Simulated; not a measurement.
According to PBEsol in a plane-wave PAW code, IrW in the orthorhombic phase (Pmma; Ir on 2f, W on 2e) relaxes to a = 4.438 Å, b = 2.758 Å, c = 4.809 Å. Ir has 12 nearest neighbours from 2.71 Å (anticuboctahedral); W has 12 nearest neighbours from 2.71 Å (anticuboctahedral). Against the elements it lies at -0.32 eV/atom, with no fitted shifts.

Electronic character: metallic (no gap). Gap from PBEsol with spin–orbit coupling: none (metallic).

An equation-of-state fit gives a bulk modulus of 361 GPa. Bader charges are Ir -0.84, W +0.84 e.

The workflow started from an entry of the Crystallography Open Database (COD). Its standing as an ambient phase is unchecked. The cell was relaxed with PBEsol under the symmetry of its start; whether a distortion lowers the energy is not shown. The run is not spin-polarised. Axis ratios of metals converge slowly with the k-mesh, so a and c are less sure than the volume. The references are the lowest solids computed at this level, not always the standard phases. Spin–orbit coupling is left out wherever it is not named.

Potentials: the later of the program's two PAW sets.
